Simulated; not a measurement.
The relaxed structure here is a generated cell of ZrS3: the first start was made by placing the elements on the sites of a structure type, and the end was not matched to a known phase here, so it may be hypothetical.

One stationary structure of ZrS$_{3}$. Space group P6₃/mmc (No. 194), AFLOW prototype AB3_hP8_194_c_bf (D0_18, as in Na3As). Level of theory: r2SCAN (plane waves to 500 eV, PAW, scalar-relativistic).

```cif
data_S6Zr2
_chemical_formula_sum 'S6 Zr2'
_space_group_name_H-M_alt 'P63/mmc'
_space_group_IT_number 194
_space_group_name_Hall '-P 6c 2c'
_cell_length_a 4.48063
_cell_length_b 4.48063
_cell_length_c 8.39184
_cell_angle_alpha 90.000
_cell_angle_beta 90.000
_cell_angle_gamma 120.000
loop_
_atom_site_label
_atom_site_type_symbol
_atom_site_symmetry_multiplicity
_atom_site_Wyckoff_symbol
_atom_site_fract_x
_atom_site_fract_y
_atom_site_fract_z
_atom_site_occupancy
S1 S 2 b 0.00000 0.00000 0.25000 1
S2 S 4 f 0.66667 0.33333 0.08275 1
Zr1 Zr 2 c 0.33333 0.66667 0.25000 1
```

```json
{
 "volume_per_atom": "18.24 Å³",
 "band_gap": "no gap (metallic)",
 "Density of states at the Fermi level": "about 0.52 states/eV/atom (0.05 eV Fermi–Dirac broadening, 12×12×6 k-mesh)",
 "shortest_distances": "S–Zr 2.59 Å; S–S 2.81 Å",
 "k-mesh": "12×12×6"
}
```

Band energies at high-symmetry points (eV from the Fermi level; labels of this space group; no spin-orbit coupling), from −5 eV up to about 3 eV (at Γ the list stops at 2.77 eV, and higher levels were not recorded):

| point | energies |
|---|---|
| Γ | -4.90 -3.66 -3.62 -3.62 -2.62 -2.33 -2.33 -2.24 -0.94 -0.94 -0.54 0.02 0.02 0.49 1.11 1.11 2.21 2.77 2.77 |
| M | -4.99 -4.41 -4.07 -3.83 -3.70 -2.53 -2.08 -1.86 -1.63 -1.01 -0.98 -0.74 0.45 0.75 0.79 2.52 2.68 2.69 |
| K | -4.62 -4.62 -4.03 -3.47 -2.78 -2.78 -2.27 -2.27 -0.96 -0.60 -0.38 -0.38 0.46 0.46 1.38 2.63 2.90 2.90 2.91 2.91 |
| A | -3.75 -3.75 -3.06 -3.06 -3.06 -3.06 -2.82 -2.82 -0.87 -0.87 -0.33 -0.33 -0.33 -0.33 1.68 1.68 1.68 1.68 |
| L | -4.04 -4.04 -3.48 -3.48 -2.95 -2.95 -2.27 -2.27 -0.99 -0.99 -0.13 -0.13 0.73 0.73 2.95 2.95 |
| H | -2.48 -2.48 -2.42 -2.42 -2.12 -2.12 -0.90 -0.90 0.20 0.20 0.57 0.57 2.87 2.87 3.04 3.04 |

The calculation was run without spin polarisation, so magnetic order was not tested.

The run could not lose the symmetry of its start: the end is stationary, and may be a saddle point rather than a minimum.
